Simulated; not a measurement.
# TaSiAs under pressure

Theory: DFT PBEsol, scalar-relativistic, plane waves, PAW. Settings: 420 eV cutoff, 10×10×6 k-mesh, Gaussian smearing of 0.10 eV, no spin polarisation.

The relaxed crystal:

```xyz
6
Lattice="3.4778 0.0000 0.0000 0.0000 3.4778 0.0000 0.0000 0.0000 7.8424" Properties=species:S:1:pos:R:3 pbc="T T T"
Ta    1.7389    0.0000    1.9973
Ta    0.0000    1.7389    5.8451
Si    0.0000    0.0000    0.0000
Si    1.7389    1.7389    0.0000
As    1.7389    0.0000    4.7908
As    0.0000    1.7389    3.0516
```

Cell and atoms are relaxed at each pressure within the symmetry of the start, at zero temperature, so transitions that lower the symmetry aren't seen. The k-mesh given is that at zero pressure and may differ at others. a, b and c are the lengths of the cell vectors above. ΔH is E + PV over the energy at zero pressure.

Spin–orbit coupling is left out, which can shift energies with elements as heavy as these.

| P (GPa) | V (Å³/atom) | V/V0 | a (Å) | b (Å) | c (Å) | ΔH (eV/atom) |
| --- | --- | --- | --- | --- | --- | --- |
| -3 | 16.10 | 1.018 | 3.500 | 3.500 | 7.886 | -0.299 |
| 0 | 15.81 | 1.000 | 3.478 | 3.478 | 7.842 | 0.000 |
| 3 | 15.55 | 0.983 | 3.458 | 3.458 | 7.803 | 0.293 |
| 8 | 15.16 | 0.959 | 3.427 | 3.427 | 7.744 | 0.772 |
| 15 | 14.69 | 0.929 | 3.389 | 3.389 | 7.672 | 1.424 |
| 30 | 13.88 | 0.878 | 3.322 | 3.322 | 7.546 | 2.759 |
| 60 | 12.73 | 0.805 | 3.222 | 3.222 | 7.356 | 5.243 |

Run times: 7 of the runs behind this (inputs of 6 atoms) took 74 s to 2.5 min of wall time each (median 1.9 min), on one thread of Arm Neoverse V1. For example: PBEsol cell relaxation, 2.3 min. Launch command: `dft run input.yaml --threads 1 --pin off --max-ram 2560MiB --backend cpu --events-out ev --progress --plain --runs-dir out`. The hosts were shared, so the times are rough. The program was a development build.
